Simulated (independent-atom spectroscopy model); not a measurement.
Model calculation of the angle-resolved photoelectron peak ratio of a uniform film on a substrate, with effective attenuation lengths from TPP-2M inelastic mean free paths (nominal band gaps) corrected for elastic scattering by the single-scattering albedo, Dirac-Hartree-Slater cross sections, magic-angle geometry in the dipole approximation. Angles are from the surface normal. Film CeO₂ (6.74 g/cm³) on InP (4.81 g/cm³), photon energy 1253.6 eV, peaks Ce 3d5/2 (film) and In 3d5/2 (substrate).

Attenuation lengths: 0.688 nm for the film peak in the film, 1.23 nm for the substrate peak in the film and 1.61 nm in the substrate.

Problem. The model is R = R∞·[1 − exp(−d/(L_f cos θ))]/exp(−d/(L_s cos θ)), with L_f and L_s the lengths of the film and substrate peaks in the film, and R∞ = 1.104 the ratio of the two bulk signals. How thick is the film?

```
emission angle (°)  film/substrate ratio
                 0                  8.90
                10                  9.20
                20                  10.2
                30                  12.5
                40                  17.2
                45                  21.7
                50                  29.3
                55                  43.6
```

Solution. d = 2.6 nm. At normal emission 1 − exp(−d/L_f) = 0.977 and exp(−d/L_s) = 0.121, which gives R ≈ 8.90.
